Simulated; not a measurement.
Ti$_{2}$N:
```xyz
6
Lattice="4.9349 0.0000 0.0000 0.0000 4.9349 0.0000 0.0000 0.0000 3.0229" Properties=species:S:1:pos:R:3 pbc="T T T"
Ti     3.9332     1.0017     1.5114
Ti     1.0017     3.9332     1.5114
Ti     1.4657     1.4657     0.0000
Ti     3.4692     3.4692     0.0000
N      2.4675     2.4675     1.5114
N      0.0000     0.0000     0.0000
```

Relaxed with r²SCAN. Special points in fractions of this cell's reciprocal vectors: Γ (0.000, 0.000, 0.000); X (0.000, 0.500, 0.000); M (0.500, 0.500, 0.000); Z (0.000, 0.000, 0.500); R (0.000, 0.500, 0.500); A (0.500, 0.500, 0.500).

Question: List the band energies nearest the Fermi level at these points for r²SCAN (plane waves, PAW).

Answer: In eV from the Fermi level; about four levels below and three above (degenerate sets whole), none deeper than 8.9 eV; points with the same levels are listed once.

```tsv
k	below	above
Γ	-4.07 -3.64 -1.96 -0.58	0.52 0.61 1.01 1.01
X	-2.19 -2.19 -0.94 -0.94	1.18 1.18 1.30 1.30
M	-1.61 -1.61 -1.03 -1.03	1.04 1.04 1.06 1.06
Z	-1.30 -1.30 -1.26 -1.26	1.80 1.80 2.31 2.31
R	-1.27 -1.27 -0.85 -0.85	1.42 1.42 2.47 2.47
A	-0.90 -0.90 -0.69 -0.69	0.88 0.88 2.25 2.25
```

Space group P4_2/mnm (anti-rutile). The first step of the workflow began from a Materials Project structure, measured or hypothetical; the Crystallography Open Database files this formula in space group No. 136, but the cells were not matched. Whether it is the stable phase at ambient conditions was not checked. The cell was relaxed with r²SCAN under the symmetry of its start; whether a distortion lowers the energy is not shown. The run is not spin-polarised.

Potentials: the later of the program's two PAW sets.
